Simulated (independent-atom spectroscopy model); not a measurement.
Simulated microprobe data: single-scattering Monte Carlo (8000 tracks, Dirac elastic cross sections, Joy-Luo stopping), k-ratios against notional pure-element standards, absorption on the way out, no fluorescence or Coster-Kronig feeding. H to Be give no line.

Problem. At 15 keV and take-off angle 40° a compound of density 6.17 g/cm³ gives the k-ratios Zr Lα 0.388, Ge Lα 0.306, S Kα 0.124. It holds only these elements. What is its simplest formula?

Solution. The composition follows by iterating the matrix correction: ZrGeS, with mass fractions Zr 46.6 %, Ge 37.1 %, S 16.4 %. The matrix corrections, mass fraction over k-ratio, are Zr 1.20, Ge 1.21, S 1.32; the escaping fractions of the generated X-rays are Zr 0.71, Ge 0.60, S 0.61.

Run: 0.81 s of CPU time on 1 thread of Intel(R) Xeon(R) Processor @ 2.60GHz (shared host), peak memory 0.87 GiB. The time includes the standards where they had not yet been cached.
